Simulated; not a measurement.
Lu:
```
CELL_PARAMETERS angstrom
      3.44307     0.00000     0.00000
     -1.72154     2.98179     0.00000
      0.00000     0.00000     5.34811
ATOMIC_POSITIONS crystal
  Lu 0.33333 0.66667 0.75000
  Lu 0.66667 0.33333 0.25000
```

Relaxed with PBEsol.

**Question.** Which orbitals make up the states near the Fermi level at the PBEsol level (PAW)?

**Answer.** Within 0.5 eV of the Fermi level: Lu 5d 89 %. Projections are on Löwdin-orthogonalised atomic valence shells; empty p or d shells of many metals are not among them.

**Question.** Tabulate the density of states.

**Answer.** States/eV per cell of 2 atoms, in 0.25 eV bins, energy from the Fermi level.

| E (eV) | total | Lu 4f | Lu 5d | Lu 6s |
|---|---|---|---|---|
| -6.35 | 0.00 | 0.00 | 0.00 | 0.00 |
| -6.10 | 0.04 | 0.00 | 0.00 | 0.04 |
| -5.85 | 0.12 | 0.00 | 0.00 | 0.11 |
| -5.60 | 0.16 | 0.00 | 0.00 | 0.15 |
| -5.35 | 0.21 | 0.00 | 0.01 | 0.19 |
| -5.10 | 0.29 | 0.04 | 0.02 | 0.22 |
| -4.85 | 104.66 | 104.22 | 0.16 | 0.27 |
| -4.60 | 7.86 | 7.54 | 0.05 | 0.25 |
| -4.35 | 0.39 | 0.03 | 0.07 | 0.28 |
| -4.10 | 0.41 | 0.01 | 0.09 | 0.30 |
| -3.85 | 0.47 | 0.00 | 0.13 | 0.32 |
| -3.60 | 0.53 | 0.00 | 0.17 | 0.34 |
| -3.35 | 0.60 | 0.00 | 0.23 | 0.35 |
| -3.10 | 0.70 | 0.00 | 0.31 | 0.37 |
| -2.85 | 0.84 | 0.00 | 0.43 | 0.38 |
| -2.60 | 1.13 | 0.00 | 0.69 | 0.41 |
| -2.35 | 1.42 | 0.00 | 0.98 | 0.39 |
| -2.10 | 1.31 | 0.00 | 0.95 | 0.31 |
| -1.85 | 1.28 | 0.00 | 0.98 | 0.25 |
| -1.60 | 1.34 | 0.00 | 1.08 | 0.22 |
| -1.35 | 1.53 | 0.00 | 1.30 | 0.18 |
| -1.10 | 1.44 | 0.00 | 1.28 | 0.12 |
| -0.85 | 1.72 | 0.00 | 1.60 | 0.07 |
| -0.60 | 2.02 | 0.00 | 1.90 | 0.06 |
| -0.35 | 2.79 | 0.01 | 2.51 | 0.14 |
| -0.10 | 3.04 | 0.01 | 2.73 | 0.12 |
| 0.15 | 3.72 | 0.01 | 3.27 | 0.16 |
| 0.40 | 1.69 | 0.01 | 1.50 | 0.08 |
| 0.65 | 1.44 | 0.00 | 1.24 | 0.08 |
| 0.90 | 1.37 | 0.00 | 1.21 | 0.05 |
| 1.15 | 2.00 | 0.00 | 1.75 | 0.09 |
| 1.40 | 3.88 | 0.01 | 3.27 | 0.24 |
| 1.65 | 3.86 | 0.01 | 3.35 | 0.20 |
| 1.90 | 3.00 | 0.00 | 2.73 | 0.16 |
| 2.15 | 2.90 | 0.00 | 2.63 | 0.15 |
| 2.40 | 3.14 | 0.00 | 2.92 | 0.10 |
| 2.65 | 2.96 | 0.00 | 2.80 | 0.05 |
| 2.90 | 1.69 | 0.00 | 1.61 | 0.02 |
| 3.15 | 1.37 | 0.00 | 1.30 | 0.02 |
| 3.40 | 1.27 | 0.00 | 1.21 | 0.02 |
| 3.65 | 1.29 | 0.00 | 1.23 | 0.02 |
| 3.90 | 1.30 | 0.00 | 1.23 | 0.02 |
| 4.15 | 1.33 | 0.00 | 1.26 | 0.03 |
| 4.40 | 1.37 | 0.00 | 1.29 | 0.04 |
| 4.65 | 1.43 | 0.00 | 1.32 | 0.06 |
| 4.90 | 1.53 | 0.00 | 1.37 | 0.08 |

Space group P6_3/mmc (hcp (Mg type)). The cell was relaxed with PBEsol under the symmetry of its start. Scalar-relativistic: spin–orbit coupling is off unless named, which matters more the heavier the elements.

Potentials: the earlier of the program's two PAW sets. The files were generated under PBE; for other functionals the program regenerates the frozen cores, and for LDA and PBEsol the local potential too.
